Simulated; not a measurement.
Ca3SbP (anti-perovskite, Pm-3m) under volume change, r²SCAN (plane waves, PAW), scaled uniformly.

```json
[
 {"V (Å³/atom)": "28.227", "E − E(relaxed) (meV/atom)": "37.8", "P (GPa)": "4.69", "gap on the k-mesh (eV)": "0.91"},
 {"V (Å³/atom)": "29.158", "E − E(relaxed) (meV/atom)": "16.0", "P (GPa)": "2.89", "gap on the k-mesh (eV)": "0.96"},
 {"V (Å³/atom)": "30.088", "E − E(relaxed) (meV/atom)": "3.8", "P (GPa)": "1.34", "gap on the k-mesh (eV)": "1.01"},
 {"V (Å³/atom)": "31.019", "E − E(relaxed) (meV/atom)": "0.0", "P (GPa)": "0.00", "gap on the k-mesh (eV)": "1.04"},
 {"V (Å³/atom)": "31.949", "E − E(relaxed) (meV/atom)": "3.4", "P (GPa)": "-1.15", "gap on the k-mesh (eV)": "1.07"},
 {"V (Å³/atom)": "32.880", "E − E(relaxed) (meV/atom)": "13.1", "P (GPa)": "-2.15", "gap on the k-mesh (eV)": "1.07"},
 {"V (Å³/atom)": "33.810", "E − E(relaxed) (meV/atom)": "28.2", "P (GPa)": "-3.01", "gap on the k-mesh (eV)": "0.98"}
]
```

Problem. What does a third-order Birch–Murnaghan fit give for V₀, B₀ and B′?

Solution. V₀ = 31.02 Å³/atom, B₀ = 41.4 GPa, B′ = 3.9.

The workflow started from a Materials Project entry (that database holds measured and hypothetical structures alike); the Crystallography Open Database copy checked does not list it. Its standing as an ambient phase is unchecked. Symmetry was held in the r²SCAN relaxation; of distortions, only those at the zone centre were tested, and some modes there are weakly imaginary. Spin–orbit coupling is left out wherever it is not named.

Potentials: the later of the program's two PAW sets.
